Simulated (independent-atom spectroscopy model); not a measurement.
**Angle-resolved photoemission from 1.6 nm Ir on Al₂O₃**

Model calculation of the angle-resolved photoelectron peak ratio of a uniform film on a substrate, with effective attenuation lengths from TPP-2M inelastic mean free paths (nominal band gaps) corrected for elastic scattering by the single-scattering albedo, Dirac-Hartree-Slater cross sections, magic-angle geometry in the dipole approximation. Angles are from the surface normal. Film Ir (20.46 g/cm³) on Al₂O₃ (3.95 g/cm³), photon energy 1253.6 eV, peaks Ir 4d5/2 (film) and O 1s (substrate).

Attenuation lengths: 0.903 nm for the film peak in the film, 0.742 nm for the substrate peak in the film and 1.62 nm in the substrate.

The ratio is R = R∞·[1 − exp(−d/(L_f cos θ))]/exp(−d/(L_s cos θ)), with L_f and L_s the first two lengths and R∞ = 1.603 the ratio of the bulk signals, which holds the third.

```
emission angle (°)  film/substrate ratio
                 0                  11.5
                10                  11.9
                20                  13.5
                30                  16.8
                40                  24.1
                45                  31.1
                50                  43.0
                55                  65.7
```
